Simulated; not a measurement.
Input and command of a plane-wave DFT calculation:

```yaml
crystal:
  lattice:
    - [3.96034437, 0.0, 0.0]
    - [0.0, 3.96034437, 0.0]
    - [0.0, 0.0, 3.96034437]
  atoms:
    - { symbol: Ta, position: [0.5, 0.5, 0.5] }
    - { symbol: O, position: [0.0, 0.5, 0.5], spin: 0.35 }
    - { symbol: O, position: [0.5, 0.5, 0.0], spin: 0.35 }
    - { symbol: O, position: [0.5, 0.0, 0.5], spin: 0.35 }
basis:
  ecutwfc: 420
kpoints:
  mp_grid: { grid: [6, 6, 6] }
hamiltonian:
  xc: { preset: hse06, exx: 0.05 }
scf:
  occupations: { method: gaussian, width: 0.1 }
output:
  forces: true
  stress: true
  eigenvalues: true
  populations: true
magnetization:
  spin_polarized: true
```

```bash
dft run input.yaml --threads 1 --pin off --max-ram 2560MiB --backend cpu --events-out ev --progress --plain --runs-dir out
```

Processor: AMD EPYC 9R45 96-Core Processor (Zen 5), 1 thread, on a host shared with other jobs.

Problem. Estimate time, memory and problem size.

Solution. About 57 s on 1 thread of AMD EPYC 9R45 96-Core Processor (Zen 5), on a shared host, peak memory 2.2 GiB. It solves 21 bands at 20 k points (the mesh reduced by the symmetry that the task leaves, which can be less than the crystal's) with about 1213 plane waves, in 49 SCF iterations.
